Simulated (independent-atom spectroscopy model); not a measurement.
# X-ray reflectivity of InP / C / BaTiO₃ / Pt / SiO₂

Simulated: specular X-ray reflectivity by Parratt recursion with Névot-Croce roughness and Henke factors; no beam divergence or background; θ is the grazing angle of incidence, not 2θ. Photon energy 8047.8 eV; layers from the top.

```csv
layer,density (g/cm³),thickness (nm),roughness of its top (nm)
InP,4.55,20.2,0.23
C,2.11,26.5,0.12
BaTiO₃,5.91,13.5,0.27
Pt,19.59,13.3,0.79
SiO₂,2.2,substrate,0.44
```

```tsv
θ (°)	log₁₀ R
0.06	-0.02
0.07	-0.02
0.08	-0.02
0.09	-0.02
0.1	-0.03
0.11	-0.03
0.12	-0.03
0.13	-0.04
0.14	-0.04
0.15	-0.04
0.16	-0.05
0.17	-0.05
0.18	-0.06
0.19	-0.06
0.2	-0.07
0.21	-0.08
0.22	-0.09
0.23	-0.10
0.24	-0.14
0.25	-0.11
0.26	-0.13
0.27	-0.16
0.28	-0.22
0.29	-0.41
0.3	-0.63
0.31	-0.25
0.32	-0.29
0.33	-0.45
0.34	-0.87
0.35	-1.77
0.36	-0.86
0.37	-0.65
0.38	-0.85
0.39	-1.75
0.4	-1.18
0.41	-0.73
0.42	-0.70
0.43	-0.97
0.44	-1.38
0.45	-0.80
0.46	-0.52
0.47	-0.47
0.48	-0.54
0.49	-0.69
0.5	-0.77
0.51	-0.68
0.52	-0.60
0.53	-0.62
0.54	-0.75
0.55	-0.92
0.56	-0.95
0.57	-0.87
0.58	-0.88
0.59	-1.06
0.6	-1.49
0.61	-2.00
0.62	-1.67
0.63	-1.50
0.64	-1.56
0.65	-1.72
```

The reflectivity stays below one half from 0.33° on. Away from its ends the grid shows 8 minima deeper than 0.02 in log₁₀ R, and log₁₀ R is -1.7 at 0.65°.
